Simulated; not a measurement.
## Debugging a calculation of Hf2N

Intended: Hf2N, PBE, plane waves and PAW. The input:

```yaml
crystal:
  lattice:
    - [5.31312402, 0.0, 0.0]
    - [0.0, 5.31312402, 0.0]
    - [0.0, 0.0, 3.24209839]
  atoms:
    - { symbol: Hf, position: [0.3715028659, 0.2769446033, -0.0113905106] }
    - { symbol: Hf, position: [0.7061062572, 0.7170145797, -0.0869319764] }
    - { symbol: Hf, position: [0.8198685176, 0.1783033763, 0.458769788] }
    - { symbol: Hf, position: [0.1888798726, 0.8022607137, 0.4962981863] }
    - { symbol: "N", position: [0.0161016348, -0.0284754533, -0.0119800679] }
    - { symbol: "N", position: [0.4933816734, 0.521964443, 0.5239981632] }
basis:
  ecutwfc: 420
kpoints:
  mp_grid: { grid: [4, 4, 6] }
hamiltonian:
  xc: pbe
scf:
  occupations: { method: gaussian, width: 0.1 }
output:
  forces: true
  stress: true
  eigenvalues: true
relax:
  adjacent_minimum: "off"
  f_tol: 0.005
  max_steps: 1
  cell: { stress_tol: 0.05 }
```

Command:

```bash
dft run input.yaml --threads 1 --pin off --max-ram 2560MiB --backend cpu --events-out ev --progress --plain --runs-dir out
```

The program printed (HF is the Harris–Foulkes energy, dr2 the density residual in eV):

```text
Pseudopotential: Hf, paw, valence charge 26, recommended cutoff 420 eV (normal)
Pseudopotential: N, paw, valence charge 5, recommended cutoff 420 eV (normal)
Crystal: 6 atoms, lattice volume = 91.522 Å³
Basis set: ecut = 420 eV, 1811 PW (Γ), exchange–correlation on 72×72×48 points (8 copies of the dense FFT grid, shifted against one another)
Bands: 69, of which v1, the nominal top of the filled ones, is band 57 counted from 1 (56 counted from 0)
Symmetry: 1 space group operations
Space group: P1 (ITA 1), of the structure as read, at distance tolerance 4.5e-5 Å
k-points: 52 of 96 (time reversal used)
Initial density: superposition of atomic densities, corrected by the library's trained network
SCF iter   1: HF=-63658.624385 eV  Δρ=8.45e-3  dr2=6.72e-2
SCF iter   2: HF=-63658.614541 eV  Δρ=4.46e-3  dr2=1.78e-2
SCF iter   3: HF=-63658.612552 eV  Δρ=1.67e-3  dr2=3.64e-3
SCF iter   4: HF=-63658.612144 eV  Δρ=5.15e-4  dr2=3.53e-4
   ...
SCF iter  12: HF=-63658.611901 eV  Δρ=7.13e-7  dr2=5.95e-10
SCF iter  13: HF=-63658.611901 eV  Δρ=2.71e-7  dr2=9.07e-11
SCF iter  14: F=-63658.611901 eV  HF=-63658.611901 eV  Δρ=1.55e-7  dr2=2.54e-11
SCF 1 converged in 14 iterations: F = -63658.611901 eV  dr2 = 2.54e-11
relax step   1: F+E_penalty+E_count = -63658.61190064 eV  Δ(F+E_penalty+E_count) = +0.000e0 eV  max|allowed force component| = 3.681e0 eV/Å  Δτ_max = 0.0000 Å  P = +15.604 GPa  Ω = 91.522 Å³  (14 SCF iters, accepted)
Step failed. What follows is not a result of the run: it is the report of the last solve that finished, which converged after 14 SCF iterations.
Free energy (F): -63658.611901 eV
E sigma→0 (E₀):  -63658.603243 eV
Entropy (-TS):   -0.017316 eV (-2.886 meV/atom)
Fermi energy:    21.073364 eV
--- Forces (eV/Å), atoms counted from 1 ---
  atom   1  Hf    -3.68083430    -0.80160248     0.75652971
  atom   2  Hf     0.12358676    -0.19557991     3.26976496
  atom   3  Hf     0.17888410     2.92746699     0.45068938
  atom   4  Hf     2.36394623    -2.32350142    -0.89409253
  atom   5  N      0.69213304     2.24531500    -0.40532286
  atom   6  N      0.32228465    -1.85209865    -3.17756860
--- Stress (GPa, compression-positive) ---
       20.540466       1.138611       1.083667
        1.138611      12.830965       0.953054
        1.083667       0.953054      13.441467
  P = ⅓ Tr σ = 15.6043 GPa (156.043 kbar)
```

**Question.** Which fault does the input hold?
A. A key that the program doesn't know
B. A cutoff far under the potentials' need
C. A relaxation cut at too few steps
D. An atom left out of the cell, with fixed occupations
E. An SCF threshold too tight for the iterations allowed

**Answer.** C. Forces or stress still stood over their tolerances at the last step allowed. The cure is more steps.

Mended input, as a difference:

```diff
 relax:
-  max_steps: 1
+  max_steps: 100
```

Result of the mended run: a pressure of 0.00 GPa, no gap.

Time of the mended run: 6.2 min on 1 thread of AMD EPYC 7R43 64-Core Processor (Zen 3), on a shared host, peak memory 0.57 GiB.